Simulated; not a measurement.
Question: CoSi in space group P2_13 (No. 198; Co on 4a, Si on 4a) is relaxed with plane-wave PAW LDA. What lattice parameters of the conventional cell result?

Answer: a = 4.350 Å.

Question: Give the free coordinates with the occupied sites.

Answer: In one choice of origin and axes:

```json
[
 {"atom": "Co", "site": "4a", "symmetry": ".3.", "x": "0.1457", "y": "0.1457", "z": "0.1457"},
 {"atom": "Si", "site": "4a", "symmetry": ".3.", "x": "0.8431", "y": "0.8431", "z": "0.8431"}
]
```

Question: Is it a metal or does it have a gap at this level?

Answer: No gap at this level.

Symmetry was held in the LDA relaxation; phonons on a q-mesh show no instability. The run is not spin-polarised.

Potentials: the later of the program's two PAW sets.
